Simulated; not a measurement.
An unnamed-code run. Input:

Unnamed-code input:
```yaml
crystal:
  lattice:
    - [4.0343475401, 0.0, 0.0]
    - [0.0, 4.0343475401, 0.0]
    - [0.0, 0.0, 4.9952373371]
  atoms:
    - { symbol: Pb, position: [0.5, 0.0, 0.2376725198] }
    - { symbol: Pb, position: [0.0, 0.5, 0.7623274802] }
    - { symbol: O, position: [0.0, 0.0, 0.0] }
    - { symbol: O, position: [0.5, 0.5, 0.0] }
kpoints:
  mp_grid: { grid: [7, 7, 6] }
  band_path:
    path:
      - [[0.0, 0.0, 0.0], [0.0, 0.5, 0.0], [0.5, 0.5, 0.0], [0.0, 0.0, 0.0], [0.0, 0.0, 0.5], [0.0, 0.5, 0.5], [0.5, 0.5, 0.5], [0.0, 0.0, 0.5]]  # Γ-X-M-Γ-Z-R-A-Z
      - [[0.0, 0.5, 0.0], [0.0, 0.5, 0.5]]  # X-R
      - [[0.5, 0.5, 0.0], [0.5, 0.5, 0.5]]  # M-A
      - [VBM, CBM]
    npoints: 12
basis: { xc_grid: 2 }
hamiltonian:
  xc: pbe
  dispersion: d3bj
  pseudopotentials: { kind: paw }
scf:
  n_extra_bands: 8
  convergence: { dr2_threshold: 0.0000000001 }
  occupations: { method: fixed }
checkpoint: { write: static.run }
output:
  forces: true
  stress: true
  eigenvalues: true
  cutoff_correction: 700 eV
  dos:
    e_range: [-15.0, 12.0]
    de: 0.05
    nscf_kmesh: { grid: [10, 10, 9] }
    projected: { site_lists: { cell: [O, Pb] } }
```

Output (shortened):

```
Pseudopotentials: kind: paw
Pseudopotential: Pb, paw, valence charge 14
Pseudopotential: O, paw, valence charge 6
Functional definition: PBE
Crystal: 4 atoms, lattice volume = 81.302 Å³
Basis set: ecut = 420 eV, 1593 PW (Γ), exchange–correlation on 54×54×72 points (8 copies of the dense FFT grid, shifted against one another)
Bands: 28, of which v1, the nominal top of the filled ones, is band 20 counted from 1 (19 counted from 0)
Symmetry: 16 space group operations
Space group: P4/nmm (ITA 129), of the structure as read, at distance tolerance 4.3e-5 Å
k-points: 40 of 294
Initial wavefunctions: pseudopotential atomic-orbital guess
Eigensolver: davidson
Functional: x = pbe(κ = 0.804, μ = 0.2195149727645171), c = pbe(β = 0.06672455060314922)
SCF iter   1: F=—  HF=-24948.029158 eV  |F-HF|=—  |Δ(HF+E_count)|=         —  Δρ=1.53e-3  dr2=1.54e-3  ethr=1.77e-3  ⟨swp⟩=5.0  Hψ=4080  notcnv=0  defer=229
all-band conjugate gradients solve this SCF's bands
preconditioner: auto → Resta (q_TF=auto, 2.424 Å⁻¹)
SCF iter   2: F=—  HF=-24948.030427 eV  |F-HF|=—  |Δ(HF+E_count)|=   1.27e-3  Δρ=7.25e-4  dr2=2.12e-4  ethr=3.86e-6  ⟨swp⟩=2.8  Hψ=2413  notcnv=0  defer=236
SCF iter   3: F=—  HF=-24948.030592 eV  |F-HF|=—  |Δ(HF+E_count)|=   1.64e-4  Δρ=3.02e-4  dr2=5.40e-5  ethr=5.30e-7  ⟨swp⟩=2.4  Hψ=1761  notcnv=0  defer=236
SCF iter   4: F=—  HF=-24948.030576 eV  |F-HF|=—  |Δ(HF+E_count)|=   1.56e-5  Δρ=1.23e-4  dr2=8.14e-6  ethr=1.35e-7  ⟨swp⟩=2.0  Hψ=1289  notcnv=0  defer=232
SCF iter   5: F=—  HF=-24948.030582 eV  |F-HF|=—  |Δ(HF+E_count)|=   6.25e-6  Δρ=2.20e-5  dr2=4.49e-7  ethr=2.04e-8  ⟨swp⟩=2.0  Hψ=1331  notcnv=0  defer=225
SCF iter   6: F=—  HF=-24948.030581 eV  |F-HF|=—  |Δ(HF+E_count)|=   1.05e-6  Δρ=5.85e-6  dr2=4.21e-8  ethr=1.12e-9  ⟨swp⟩=2.2  Hψ=1483  notcnv=0  defer=201
SCF iter   7: F=—  HF=-24948.030581 eV  |F-HF|=—  |Δ(HF+E_count)|=   6.42e-8  Δρ=1.46e-6  dr2=2.68e-9  ethr=1.05e-10  ⟨swp⟩=2.5  Hψ=1794  notcnv=0  defer=201
SCF iter   8: F=—  HF=-24948.030581 eV  |F-HF|=—  |Δ(HF+E_count)|=   4.09e-9  Δρ=3.58e-7  dr2=1.30e-10  ethr=6.70e-12  ⟨swp⟩=2.5  Hψ=1819  notcnv=0  defer=201
SCF iter   9: F=-24948.030581 eV  HF=-24948.030581 eV  |F-HF|=7.28e-12  |Δ(HF+E_count)|=  2.84e-10  Δρ=6.90e-8  dr2=4.21e-12  ethr=1.00e-12  ⟨swp⟩=11.9  Hψ=6917  notcnv=0
SCF 1 converged in 9 iterations: F = -24948.030581 eV  dr2 = 4.21e-12
NSCF: frozen V_eff on 40 k-points
NSCF: frozen V_eff on 40 k-points
NSCF: frozen V_eff on 40 k-points
NSCF: frozen V_eff on 29 k-points
NSCF: frozen V_eff on 5 k-points
NSCF: frozen V_eff on 16 k-points
NSCF: frozen V_eff on 16 k-points
NSCF: frozen V_eff on 16 k-points
NSCF: frozen V_eff on 16 k-points
NSCF: frozen V_eff on 5 k-points
NSCF: frozen V_eff on 9 k-points
NSCF: frozen V_eff on 124 k-points
NSCF: frozen V_eff on 105 k-points
SCF converged after 9 iterations
Free energy (F): -24948.030581 eV
Harris-Foulkes:  -24948.030581 eV  (|F-HF|=7.28e-12)
Internal energy: -24948.030581 eV  (E = F + TS)
E sigma→0 (E₀):  -24948.030581 eV
Estimated correction to a cutoff of 700 eV: -0.013825 eV
Fermi energy:    8.145892 eV
--- Per-component energies (eV) ---
  E_band       = -114.110140
  E_kinetic    = 926.629192
  E_local      = -3129.369082  (includes V_loc(G=0)·N_el)
  E_nonlocal   = 798.140050
  E_hartree    = 1242.690632
  E_xc         = -588.354036
  E_vxc        = -452.241412  (∫ρ·V_xc dr)
  E_paw        = -21128.607307  (= ΣΔE_a)
  E_vpaw       = -742.654991  (= ΣTr[D̂ρ^β])
  E_aug_tail   = 0.004844  (compensation charges beyond the density's cutoff)
  E_ewald      = -3068.230913
  E_disp       = -0.933962  (pairwise vdW)
  E_smearing   =  0.000000  (= −TS)
  E_closure    =  0.000000  (closes the sum)
  Σ components = -24948.030581   (vs F -24948.030581, Δ=0.00e0)
  [band-id]    e_kinetic+e_local+e_nonlocal+2·e_hartree+e_vxc+e_vpaw+e_augmentation_tail = -114.110135   (vs E_band -114.110140, Δ=4.64e-6)
--- Forces (eV/Å), atoms counted from 1 ---
  atom   1  Pb     0.00000000     0.00000000    -0.00011102
  atom   2  Pb     0.00000000     0.00000000     0.00011102
  atom   3  O      0.00000000     0.00000000     0.00000000
  atom   4  O      0.00000000     0.00000000     0.00000000
  max |Σ_I F_I| component: 1.11e-16 eV/Å
--- Stress (GPa, compression-positive) ---
       -0.002253       0.000000       0.000000
        0.000000      -0.002253       0.000000
        0.000000       0.000000      -0.006298
  P = ⅓ Tr σ = -0.0036 GPa (-0.036 kbar)
  The stress holds the Pulay correction. Without it, at fixed plane waves, as pw.x and ABINIT print it: P = -0.3041 GPa
  The stress includes an estimate of the error left by incomplete SCF convergence (largest component  0.0000 GPa; it does not cover the PAW one-centre terms).
--- Band table (eV; the first three rows and the last of 40) ---
  k-point 0: bands = ["-9.9227", "-9.4909", "-7.7917", "-7.7917", "-7.7386", "-7.7086", "-7.6528", "-7.5829", "-7.5829", "-7.5795", "-7.5558", "-6.2530", "1.2045", "1.5497", "4.0976", "4.0976", "6.6054", "6.6196", "6.6196", "8.1352", "10.5332", "13.7152", "13.7152", "13.7209", "14.8010", "14.8010", "15.6829", "16.2374"]
  k-point 1: bands = ["-9.9168", "-9.4868", "-7.7814", "-7.7814", "-7.7281", "-7.7168", "-7.6471", "-7.5953", "-7.5953", "-7.5829", "-7.5615", "-6.2497", "0.5070", "2.4013", "4.1374", "4.1374", "6.5936", "6.6136", "6.6136", "8.0239", "10.3312", "13.0799", "13.0799", "13.4503", "15.5273", "15.5273", "15.6851", "16.4031"]
  k-point 2: bands = ["-9.9050", "-9.4784", "-7.7551", "-7.7551", "-7.7331", "-7.7043", "-7.6326", "-7.6260", "-7.6260", "-7.5921", "-7.5761", "-6.2432", "-0.0555", "3.3383", "4.2198", "4.2198", "6.5704", "6.6003", "6.6003", "7.6642", "10.1231", "12.3964", "12.3964", "12.6832", "16.4011", "16.4011", "16.5441", "16.7793"]
  k-point 39: bands = ["-9.6237", "-9.6042", "-7.6921", "-7.6676", "-7.6483", "-7.6251", "-7.6212", "-7.6168", "-7.6109", "-7.6099", "-6.8101", "-6.7272", "0.2222", "0.3627", "4.2342", "4.5896", "6.0730", "6.2997", "7.0239", "7.2091", "11.6985", "11.8089", "12.3081", "13.1554", "13.8018", "14.5285", "19.3189", "19.3836"]
  band table: 28 of 28 bands, residual norms ≤ 1.0e-3 eV
```

Cost: about 40 core-seconds (a rough figure) on shared cores.

The cell was relaxed with PBE+D3(BJ) under the symmetry of its start; phonons on a q-mesh show no instability. Scalar-relativistic: spin–orbit coupling is off unless named, which matters more the heavier the elements.

Potentials: the later of the program's two PAW sets.

The unnamed code is a plane-wave DFT program.
